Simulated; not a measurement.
AlN (rock salt), relaxed and computed with several functionals (plane waves, PAW).

| functional | a (Å) | gap (eV) | B₀ by P(V) fit (GPa) |
|---|---|---|---|
| r²SCAN | 4.038 | 5.52 | 276 |
| PBE | 4.071 | 4.44 | 251 |
| HSE06 | 4.030 | 6.14 | 280 |

Not the usual ambient phase: AlN, rock salt. All cells were relaxed under the symmetry of their starts (and spin orders); stability against distortions was not tested throughout.

Potentials: the later of the program's two PAW sets.

The program is a plane-wave DFT code.
